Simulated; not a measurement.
Input:

MgO:
```xyz
2
Lattice="0.0000 2.1075 2.1075 2.1075 0.0000 2.1075 2.1075 2.1075 0.0000" Properties=species:S:1:pos:R:3 pbc="T T T"
Mg     0.0000     0.0000     0.0000
O      2.1075     2.1075     2.1075
```

This is the PBEsol-relaxed structure.

Problem. All from the unnamed program at the PBEsol level (PAW), unless another level is named. Predict the hole effective mass, band 3 of 3 at the edge.

Solution. 0.38 along [100], 0.34 along [110], 0.33 along [111] (mₑ).

Problem. What about the hole effective mass, band 2 of 3 at the edge?

Solution. 2.1 along [100], 2.1 along [110], 3.6 along [111] (mₑ).

Problem. And the weight of the conduction-edge state by species (Voronoi cells)?

Solution. O 50 %, Mg 50 %.

Space group Fm-3m (rock salt). The PBEsol relaxation kept the symmetry of its start; phonons on a q-mesh show no instability. The volume moved by -16 % from the start of the relaxation.

Potentials: the earlier of the program's two PAW sets. The files were generated under PBE; for other functionals the program regenerates the frozen cores, and for LDA and PBEsol the local potential too.

Edges and masses are those of Kohn–Sham bands, whose gap is no quasiparticle gap.
